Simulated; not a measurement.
EuSi:
```
CELL_PARAMETERS angstrom
      2.28756    -5.53814     0.00000
      2.28756     5.53814     0.00000
      0.00000     0.00000     3.93913
ATOMIC_POSITIONS crystal
  Eu 0.14193 0.85807 0.75000
  Eu 0.85807 0.14193 0.25000
  Si 0.43462 0.56538 0.75000
  Si 0.56538 0.43462 0.25000
```
The run started spin-polarised and ended ferromagnetic.

Relaxed with r²SCAN. Special points in fractions of this cell's reciprocal vectors: Γ (0.000, 0.000, 0.000); Y (-0.500, 0.500, 0.000); C0 (-0.293, 0.707, 0.000); Σ0 (0.293, 0.293, 0.000); Z (0.000, 0.000, 0.500); A0 (0.293, 0.293, 0.500); E0 (-0.293, 0.707, 0.500); T (-0.500, 0.500, 0.500); S (0.000, 0.500, 0.000); R (0.000, 0.500, 0.500).

### Question
List the band energies nearest the Fermi level at these points for r²SCAN in a plane-wave PAW code.

### Answer
In eV from the Fermi level; about four levels below and three above (degenerate sets whole), none deeper than 8.9 eV; points with the same levels are listed once.

| k | below | above |
|---|---|---|
| Γ ↑ | -0.29 -0.25 -0.21 -0.20 | 0.82 1.49 2.57 |
| Y ↑ | -0.27 -0.27 -0.25 -0.17 -0.11 | 0.24 2.05 2.41 |
| C0 ↑ | -0.28 -0.24 -0.15 -0.13 | 1.03 1.47 1.53 |
| Z ↑ | -0.23 -0.23 -0.23 -0.23 -0.07 -0.07 | 3.21 3.21 4.11 4.11 |
| A0 ↑ | -0.23 -0.23 -0.18 -0.18 | 0.21 0.21 3.03 3.03 |
| T ↑ | -0.19 -0.19 -0.10 -0.10 | 0.74 0.74 2.02 2.02 |
| S ↑ | -0.25 -0.24 -0.21 -0.05 | 1.13 1.22 1.52 |
| R ↑ | -0.26 -0.26 -0.19 -0.19 | 0.07 0.07 3.62 3.62 |
| Γ ↓ | -2.14 -1.81 -1.77 -0.19 | 1.64 1.82 3.49 |
| Y ↓ | -5.80 -1.95 -1.90 -1.25 | 0.13 0.37 2.04 |
| C0 ↓ | -3.46 -2.21 -1.09 -1.01 | 1.42 1.80 2.12 |
| Z ↓ | -2.40 -2.40 -1.56 -1.56 | 0.60 0.60 3.94 3.94 |
| A0 ↓ | -2.77 -2.77 -1.20 -1.20 | 1.49 1.49 3.38 3.38 |
| T ↓ | -2.90 -2.90 -1.20 -1.20 | 1.44 1.44 2.70 2.70 |
| S ↓ | -3.44 -2.20 -1.54 -0.84 | 1.47 1.93 2.15 |
| R ↓ | -2.57 -2.57 -1.36 -1.36 | 1.36 1.36 4.24 4.24 |

Space group Cmcm. The first step of the workflow began from a Materials Project structure, measured or hypothetical; the Crystallography Open Database copy checked does not list it. Its standing as an ambient phase is unchecked. The r²SCAN relaxation kept the symmetry of its start; whether a distortion lowers the energy is not shown. The final state is ferromagnetic, chosen from 2 collinear starts compared on coarse meshes (ties went to the first, and starts can fall back to one state), not a proven ground state. Caveat: open 4f shells can settle in a state that is not the lowest. Other orbital occupations within this spin state were not tried. No Hubbard U is applied. Scalar-relativistic: spin–orbit coupling is off unless named, which matters more the heavier the elements.

Potentials: the later of the program's two PAW sets.
